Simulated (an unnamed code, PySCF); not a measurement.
A molecule has these computed properties:

- atomisation energy De (CCSD(T)/CBS(cc-pV(Q+d)Z,cc-pV(5+d)Z), the unnamed code; geometry B3LYP-D3(BJ)/def2-TZVP (unnamed code). Frozen core, no spin-orbit coupling): 1873.7 kJ/mol
- orbital gap (M06-2X/def2-TZVPD, PySCF; gas phase, geometry TPSSh-D3(BJ)/def2-TZVP): 11.76 eV
- vertical ionisation energy (to the doublet) (RI-MP2/CBS(aug-cc-pV(T+d)Z,aug-cc-pV(Q+d)Z)+[CCSD(T)-MP2]/aug-cc-pV(T+d)Z, the unnamed code; geometry B3LYP-D3(BJ)/def2-TZVP (unnamed code). Frozen core, no spin-orbit coupling): 13.18 eV
- vertical ionisation energy (to the doublet) (CCSD(T)/CBS(aug-cc-pV(T+d)Z,aug-cc-pV(Q+d)Z), the unnamed code; geometry B3LYP-D3(BJ)/def2-TZVP (unnamed code). Frozen core, no spin-orbit coupling): 13.17 eV
- atomisation energy De (CCSD(T)/CBS(cc-pV(T+d)Z,cc-pV(Q+d)Z), the unnamed code; geometry B3LYP-D3(BJ)/def2-TZVP (unnamed code). Frozen core, no spin-orbit coupling): 1873.9 kJ/mol
- dipole moment (M06-2X/def2-TZVPD, PySCF; gas phase, geometry TPSSh-D3(BJ)/def2-TZVP): 1.64 D
- highest occupied level (M06-2X/def2-TZVPD, PySCF; gas phase, geometry TPSSh-D3(BJ)/def2-TZVP): -11.34 eV
- mean static polarisability (M06-2X/def2-TZVPD, PySCF; gas phase, geometry TPSSh-D3(BJ)/def2-TZVP): 25.3 bohr³

Identify it.
A. C2H3ClSi (SMILES C#C[SiH2]Cl)
B. H2F2Si (SMILES F[SiH2]F)
C. BaF+ (SMILES [F][Ba+])
D. F2Ge (SMILES [F][Ge][F])

B, H2F2Si (SMILES F[SiH2]F). The others differ: C2H3ClSi (SMILES C#C[SiH2]Cl) has orbital gap 9.61 eV (M06-2X/def2-TZVPD, PySCF; gas phase, geometry PBE0-D3(BJ)/def2-SVP) and highest occupied level -9.76 eV (M06-2X/def2-TZVPD, PySCF; gas phase, geometry PBE0-D3(BJ)/def2-SVP); F2Ge (SMILES [F][Ge][F]) has dipole moment 2.63 D (M06-2X/def2-TZVPD, PySCF; gas phase, geometry B3LYP-D3(BJ)/def2-TZVP) and orbital gap 8.35 eV (M06-2X/def2-TZVPD, PySCF; gas phase, geometry B3LYP-D3(BJ)/def2-TZVP); BaF+ (SMILES [F][Ba+]) has highest occupied level -16.11 eV (M06-2X/def2-TZVPD, PySCF; gas phase, geometry PBE0-D3(BJ)/def2-TZVPD) and mean static polarisability 20.0 bohr³ (M06-2X/def2-TZVPD, PySCF; gas phase, geometry PBE0-D3(BJ)/def2-TZVPD).
